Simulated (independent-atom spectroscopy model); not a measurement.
Calculated for a thin film: kinematic factor at the mean atomic weight, Rutherford cross section in the laboratory frame with L'Ecuyer screening, area = atoms × cross section. Energy loss, isotope splitting and nuclear resonances are left out, resolution is ideal, and atoms about as light as the ion give no peak. Conditions: 2 MeV ⁴He ions, scattering angle 120°.

**Question.** Which composition gives this spectrum?

```
energy (keV)  relative intensity
        1629                 5.2
        1683                32.0
        1867               100.0
```

In this model the signal per atom, relative to the largest, is 0.156 for the peak at 1629, 0.192 for the peak at 1683, 1.00 for the peak at 1867.

A. LuGaNi₂
B. Lu₃Ga₅Ni
C. Lu₄Ga₁₂Ni
D. Lu₂Ga₃Ni

**Answer.** B. Assignments: 1629 Ni, 1683 Ga, 1867 Lu. Intensity over signal per atom gives Ni 5.2/0.156 ≈ 33, Ga 32.0/0.192 ≈ 170, Lu 100.0/1.00 ≈ 100, in the ratio 1 : 5 : 3.
